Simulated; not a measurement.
TeAs under strains and displacements

The calculation used DFT PBEsol, scalar-relativistic, plane waves, PAW.

Plane waves to 420 eV, a k mesh through Γ of 12×12×12 on the computed 2-atom cell and Gaussian smearing (0.10 eV); no spin polarisation.

Reference cell:

```xyz
2
Lattice="0.0000 2.9677 2.9677 2.9677 0.0000 2.9677 2.9677 2.9677 0.0000" Properties=species:S:1:pos:R:3 pbc="T T T"
Te    2.9677    2.9677    2.9677
As    0.0000    0.0000    0.0000
```

Each variant moves atoms of this cell by the vectors given, if any (Å), and then applies a symmetric strain (tensor components, Cartesian axes). The reference cell isn't relaxed at this level. Energies are per atom at zero smearing, counted from the lowest variant. Pressure is positive in compression.

1. strain (xx yy zz yz xz xy, %) -0.01 -0.72 -0.81 -0.19 -0.01 -0.19; moves: Te1 (0.019, -0.008, -0.022); As2 (-0.019, 0.008, 0.022)
2. strain (xx yy zz yz xz xy, %) -3.92 -3.92 -3.92 0.00 0.00 0.00
3. strain (xx yy zz yz xz xy, %) 0.64 -2.36 0.64 0.00 0.00 0.00; moves: Te1 (0.000, -0.250, 0.000); As2 (0.000, 0.250, 0.000)
4. strain (xx yy zz yz xz xy, %) 0.82 0.82 -5.18 0.00 0.00 0.00

Order the variants by energy, lowest first.

1 (0.0 meV/atom), 4 (18.6 meV/atom), 2 (26.6 meV/atom), 3 (245.5 meV/atom).

Order them by pressure, highest first.

2 (6.38 GPa), 3 (5.69 GPa), 4 (-0.08 GPa), 1 (-1.87 GPa).

Run times: 4 timed runs behind this (PBEsol single point; inputs of 2 atoms) took 8.1 s to 2.5 min of wall time each, on one thread (processor not recorded). Launch command: `dft run input.yaml --threads 1 --pin off --max-ram 1331MiB --backend cpu --events-out ev --progress --plain --runs-dir out`. The program was a development build.
